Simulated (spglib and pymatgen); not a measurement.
Space group R-3, hexagonal axes (No. 148); a = b = 5.3790 Å, c = 14.2947 Å, α = β = 90.00°, γ = 120.00°

```csv
atom,site,symmetry,x,y,z
Zn,6c,3.,0.0000,0.0000,0.3655
Sn,6c,3.,0.0000,0.0000,0.1500
O,18f,1,0.3061,0.0080,0.2481
```

Task: Describe the stacking of atomic layers parallel to (001) and the surface mesh of an ideal cut.

Result: Surface mesh 5.379 Å × 5.379 Å, angle 120.0°, area 25.06 Å². The stacking repeats (up to a lateral shift) every 4.765 Å. Layers (atoms within 0.1 Å grouped), per mesh:

```csv
layer,height (Å),atoms,formal charge,gap to next (Å)
1,0.00,Sn,+4,0.48
2,0.48,Sn,+4,0.93
3,1.40,O3,-6,0.76
4,2.16,Zn,+2,0.92
5,3.08,Zn,+2,0.76
6,3.84,O3,-6,0.93
```

With formal charges Zn +2, Sn +4, O -2: the layers are charged, but a repeat unit that starts at layer 2 has no dipole, Tasker type II (non-polar for that cut).

The structure is the DFT-relaxed one (GGA, GGA+U or r2SCAN) of Materials Project entry mp-14628. Analysis: spglib and pymatgen, 0.01 Å.
